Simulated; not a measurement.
Q: Each is relaxed and computed with plane-wave PAW r²SCAN. Which is the only metal?
(A) Cu2SiSe3, Cc (Pearson symbol mS24)
(B) K2LiCuF6, Fm-3m (K on 8c, Li on 4b, Cu on 4a, F on 24e)
(C) ZnGeO3, R-3 (Zn on 6c, Ge on 6c, O on 18f)
(D) CeCu2SiGe, I4mm (Ce on 2a, Si on 2a, Cu on 4b, Ge on 2a)

A: D, CeCu2SiGe, I4mm (Ce on 2a, Si on 2a, Cu on 4b, Ge on 2a). CeCu2SiGe: metal; Cu2SiSe3: gap 0.68 eV (direct); K2LiCuF6: gap 1.83 eV; ZnGeO3: gap 3.19 eV (indirect). Caveat: open 4f shells can settle in a state that is not the lowest. Spin orders computed, not proven ground states: K2LiCuF6, Fm-3m (K on 8c, Li on 4b, Cu on 4a, F on 24e) ferromagnetic. Standing as an ambient phase not checked: CeCu2SiGe, I4mm (Ce on 2a, Si on 2a, Cu on 4b, Ge on 2a); Cu2SiSe3, Cc (Pearson symbol mS24); K2LiCuF6, Fm-3m (K on 8c, Li on 4b, Cu on 4a, F on 24e); ZnGeO3, R-3 (Zn on 6c, Ge on 6c, O on 18f). The CeCu2SiGe cell is an ordered model of the solid solution CeCu2(Si,Ge)2, in which Si and Ge share one site. All cells were relaxed under the symmetry of their starts (and spin orders); stability against distortions was not tested throughout. Rows with no word on spin ran without spin polarisation. No Hubbard U is applied. Spin–orbit coupling is left out wherever it is not named.

Potentials: the later of the program's two PAW sets.
